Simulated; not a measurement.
Li (9R (Sm type), space group No. 166) at seven volumes, the unnamed program at the LDA level (PAW), shape and atoms relaxed at each. One row is withheld.

```csv
V (Å³/atom),P (GPa)
17.244,1.66
17.812,1.03
18.380,0.48
18.949,0.00
19.517,?
20.086,-0.79
20.654,-1.12
```

Q: Fit the shown pressures and predict the withheld one.

A: P = (3/2)B₀(x^(7/2) − x^(5/2))[1 + (3/4)(B′ − 4)(x − 1)] with x = (V₀/V)^(2/3). Least squares on the six rows gives V₀ = 18.948 Å³/atom, B₀ = 15.0 GPa, B′ = 3.39. At V = 19.517, x = 0.9805 and P = -0.42 GPa. The run itself gave -0.42 GPa.

Space group R-3m (9R (Sm type)). The first step of the workflow began from a Materials Project structure, measured or hypothetical; the Crystallography Open Database files this formula in space group No. 166, but the cells were not matched. It is not the phase usual at ambient conditions (space group No. 229). Symmetry was held in the LDA relaxation; of distortions, only those at the zone centre were tested.

Potentials: the later of the program's two PAW sets.
